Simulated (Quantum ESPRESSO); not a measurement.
SrCa(HCl)2, space group P4mm (No. 99):

```xyz
6
Lattice="3.9876 0.0000 0.0000 0.0000 3.9876 0.0000 0.0000 0.0000 6.9789" Properties=species:S:1:pos:R:3 pbc="T T T"
Sr     0.0000     1.9938     5.5943
Ca     1.9938     0.0000     1.3504
H      1.9938     1.9938     0.0636
H      0.0000     0.0000     0.0636
Cl     1.9938     0.0000     4.4977
Cl     0.0000     1.9938     2.3884
```
The cell was made here from a computed Materials Project entry: one of 2 Ca replaced by Sr, cell and atoms relaxed (PBE without dispersion, pw.x of a modified build of Quantum ESPRESSO, symmetry kept). The parent is CaHCl in P4/nmm; whether this form has been observed was not checked. The swapped cell is a model, not a known phase. Stability against distortions was not tested.

```
site  Wyckoff letter  site symmetry
----  --------------  -------------
Sr                 a            4mm
Ca                 b            4mm
H                  c            2mm
Cl1                b            4mm
Cl2                a            4mm
```

Cores are frozen. Against all-electron runs on small test molecules, this scheme's |Vzz| missed by −3 to −9 % on Cl. Sr, Ca had no test against all-electron runs.

### Question
Where does symmetry force the field gradient to vanish or to be axial, and what does PBE PAW (JTH datasets; density from pw.x of Quantum ESPRESSO, gradients reconstructed from it by a script) give?

### Answer
| site | by symmetry | Vzz (a.u.) | η_Q |
|---|---|---|---|
| Sr | axial, η = 0 (an axis of order 3 or more) | 0.089 | 0.00 |
| Ca | axial, η = 0 (an axis of order 3 or more) | 0.096 | 0.00 |
| H | η is free | under 0.02 | – |
| Cl1 | axial, η = 0 (an axis of order 3 or more) | -0.044 | 0.00 |
| Cl2 | axial, η = 0 (an axis of order 3 or more) | -0.210 | 0.00 |
